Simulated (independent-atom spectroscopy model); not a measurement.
Ion backscattering of NdCu₂

Material: NdCu₂, density 7.879 g/cm³ (from a cell in the Crystallography Open Database). Calculated for a thin film: kinematic factor at the mean atomic weight, Rutherford cross section in the laboratory frame with L'Ecuyer screening, area = atoms × cross section. Energy loss, isotope splitting and nuclear resonances are left out, resolution is ideal, and atoms about as light as the ion give no peak.

Conditions: 1 MeV ⁴He ions, scattering angle 165°.

```csv
energy (keV),assignment,relative intensity,kinematic factor,cross section (b/sr)
780,Cu,47.1,0.7804,4.44
897,Nd,100.0,0.8966,18.8
```
